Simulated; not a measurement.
TiCu:
```yaml
crystal:
  lattice:
    - [3.10114, 0.00000, 0.00000]
    - [0.00000, 3.10114, 0.00000]
    - [0.00000, 0.00000, 5.86555]
  atoms:
    - { symbol: Ti, position: [0.00000, 0.50000, 0.35417] }
    - { symbol: Ti, position: [0.50000, 0.00000, 0.64583] }
    - { symbol: Cu, position: [0.00000, 0.50000, 0.89064] }
    - { symbol: Cu, position: [0.50000, 0.00000, 0.10936] }
```

Relaxed with r²SCAN. Special points in fractions of this cell's reciprocal vectors: Γ (0.000, 0.000, 0.000); X (0.000, 0.500, 0.000); M (0.500, 0.500, 0.000); Z (0.000, 0.000, 0.500); R (0.000, 0.500, 0.500); A (0.500, 0.500, 0.500).

Problem. List the band energies nearest the Fermi level at these points for r²SCAN in a plane-wave PAW code.

Solution. In eV from the Fermi level; about four levels below and three above (degenerate sets whole), none deeper than 8.9 eV; points with the same levels are listed once.

```csv
k,below,above
Γ,-3.10 -3.10 -2.60 -1.93 -1.13,0.90 0.90 1.12
X,-2.38 -2.38 -1.07 -1.07,0.39 0.39 0.89 0.89
M,-1.85 -1.85 -1.71 -1.71,0.19 0.19 1.79 1.79
Z,-3.07 -3.07 -2.61 -1.61 -1.06,1.14 1.18 1.18
R,-1.33 -1.33 -0.08 -0.08,0.83 0.83 1.48 1.48
A,-1.54 -1.54 -0.76 -0.76,1.83 1.83 3.41 3.41
```

Space group P4/nmm. The first step of the workflow began from a Materials Project structure, measured or hypothetical; the Crystallography Open Database files this formula in space group No. 129, but the cells were not matched. Its standing as an ambient phase is unchecked. The cell was relaxed with r²SCAN under the symmetry of its start; whether a distortion lowers the energy is not shown. The run is not spin-polarised.

Potentials: the later of the program's two PAW sets.
